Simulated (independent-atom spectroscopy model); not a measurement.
## Cs₂ZnFeC₆N₆: electron-excited X-ray lines

Material: Cs₂ZnFeC₆N₆, density 3.159 g/cm³ (from a DFT-relaxed cell). Line intensities are computed for a thin foil, without absorption or detector efficiency. Only a fixed set of main lines is modelled (Kα, Kβ; from Sc Lℓ, Lη, Lα, Lβ1-4,6,15, Lγ1-3; from Gd Mα and Mβ, which are rough), and Siegbahn partners within 80 eV are merged at their weighted mean. Lines under 0.5 % are left out.

Conditions: 120 keV beam, spectrum up to 40 keV.

```tsv
energy (keV)	assignment	relative intensity
0.277	C Kα1,2	87.9
0.392	N Kα1,2	100.0
0.615	Fe Lℓ	2.9
0.628	Fe Lη	0.79
0.705	Fe Lα1,2	27.7
0.718	Fe Lβ1	7.9
0.792	Fe Lβ3,4	1.6
0.884	Zn Lℓ	2.0
0.907	Zn Lη	0.73
1.012	Zn Lα1,2	36.2
1.035	Zn Lβ1	14.1
1.107	Zn Lβ3,4	1.9
3.795	Cs Lℓ	2.5
4.142	Cs Lη	0.80
4.285	Cs Lα1,2	64.4
4.620	Cs Lβ1	28.6
4.690	Cs Lβ3,4	11.3
4.781	Cs Lβ6	0.55
4.935	Cs Lβ2,15	9.8
5.281	Cs Lγ1	4.4
5.549	Cs Lγ2,3	2.5
6.400	Fe Kα1,2	34.7
7.058	Fe Kβ1,3	4.7
8.631	Zn Kα1,2	30.6
9.572	Zn Kβ1,3	4.2
30.625	Cs Kα2	3.7
30.973	Cs Kα1	6.9
34.964	Cs Kβ1,3	2.0
```
